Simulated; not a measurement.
Monolayer ScP4Si2 (MA2Z4 (octahedral core, outer Z over the far inner Z)-type, P-3m1 in the vacuum cell, 7 atoms) under equal strain ε along x and y, atoms relaxed, DFT-PBE with PAW potentials. Strained cells keep the 7 atoms and the symmetry, so buckling is not allowed; words on stability below refer to the unstrained layer.

```
ε (%)  tension xx (N/m)
-----  ----------------
-4                    ?
-2                -4.51
0                  0.00
2                  3.85
4                  7.08
```

Question: Fit the shown tensions and predict the withheld one.

Answer: A parabola gives σ = -0.01 + 209.1ε + (-800)ε² N/m, whose slope estimates C11 + C12. At ε = -0.04 that is -9.65 N/m. The run itself gave -9.70 N/m.

The layer was typed in or built on a layer type; whether it exists free-standing was not checked. Symmetry was held in the PBE relaxation; its stability against distortions is not shown here. The workflow began spin-polarised and lost its moments. The cell computed holds one Sc atom, so antiferromagnetic order between Sc atoms was not within reach.

Potentials: the later of the program's two PAW sets.
